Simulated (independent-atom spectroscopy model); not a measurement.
## ThSi₂Au₂: microprobe k-ratios

Material: ThSi₂Au₂, density 11.877 g/cm³ (from a cell in the Crystallography Open Database). Simulated microprobe data: single-scattering Monte Carlo (8000 tracks, Dirac elastic cross sections, Joy-Luo stopping), k-ratios against notional pure-element standards, absorption on the way out, no fluorescence or Coster-Kronig feeding. H to Be give no line.

Beam 10 keV at normal incidence, take-off angle 52.5°.

```
 line  mass share (%)  k-ratio  k / mass fraction  escaping fraction  mean depth (nm)
Th Mα            34.0    0.285               0.84               0.85               73
Si Kα             8.2    0.103               1.25               0.82               82
Au Mα            57.8    0.539               0.93               0.86               80
```

Run: 1.4 s of CPU time on 1 thread of Intel(R) Xeon(R) Processor @ 2.60GHz (shared host), peak memory 0.87 GiB. The time includes the standards where they had not yet been cached.
